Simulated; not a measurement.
VAs4Si2:
```
CELL_PARAMETERS angstrom
      3.64254     0.00000     0.00000
     -1.82127     3.15453     0.00000
      0.00000     0.00000    46.00000
ATOMIC_POSITIONS crystal
  As 0.33333 0.66667 0.39341
  Si 0.66667 0.33333 0.41748
  As 0.66667 0.33333 0.46878
  V  0.00000 0.00000 0.50000
  As 0.66667 0.33333 0.53122
  Si 0.66667 0.33333 0.58252
  As 0.33333 0.66667 0.60659
```
The run is spin-polarised; directions of the spins, atom by atom: 0 0 0 ↑ 0 0 0.
The layer is periodic in x and y and isolated along z.

Relaxed with PBE.

### Question
All from DFT-PBE with PAW potentials, unless another level is named. Give the electron affinity (Kohn–Sham).

### Answer
4.78 eV.

### Question
And the electron effective mass, in the valley at K?

### Answer
0.46 mₑ.

### Question
And the ionisation potential (Kohn–Sham)?

### Answer
4.98 eV.

### Question
Give the hole effective mass, in the valley at K.

### Answer
0.45 mₑ.

Space group P-6m2 (MA2Z4 (prismatic core, outer Z over the empty site)-type). The layer was typed in or built on a layer type; whether it exists free-standing was not checked. The cell was relaxed with PBE under the symmetry of its start; whether a distortion lowers the energy is not shown. The final state is ferromagnetic, chosen from 2 collinear starts compared on coarse meshes (ties went to the first, and starts can fall back to one state), not a proven ground state. Spin–orbit coupling is left out wherever it is not named.

Potentials: the earlier of the program's two PAW sets.

Edges and masses are those of Kohn–Sham bands, whose gap is no quasiparticle gap.
